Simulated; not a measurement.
Data:

HfSiO4:
Space group I4₁/amd, origin choice 1 (No. 141); a = b = 6.645 Å, c = 6.014 Å, α = β = γ = 90.00°

```tsv
atom	site	symmetry	x	y	z
Hf	4a	-4m2	0.0000	0.0000	0.0000
Si	4b	-4m2	0.0000	0.0000	0.5000
O	16h	.m.	0.3158	0.0000	0.0689
```
(The calculation used a cell of 12 atoms; values per cell refer to that cell.)

This is the PBE-relaxed structure.

Problem. All from DFT-PBE with PAW potentials, unless another level is named. Estimate the band gap.

Solution. 5.31 eV (indirect).

Problem. And the formation energy from the elements (no fitted shifts)?

Solution. -3.12 eV/atom.

Problem. Predict the valence-band maximum.

Solution. on the Γ–Z line, 14 % of the way from Γ.

Space group I4_1/amd. The PBE relaxation kept the symmetry of its start. The run is not spin-polarised. The references are the lowest solids computed at this level, not always the standard phases (solids in place of the gases). Spin–orbit coupling is left out wherever it is not named.

Potentials: the later of the program's two PAW sets.
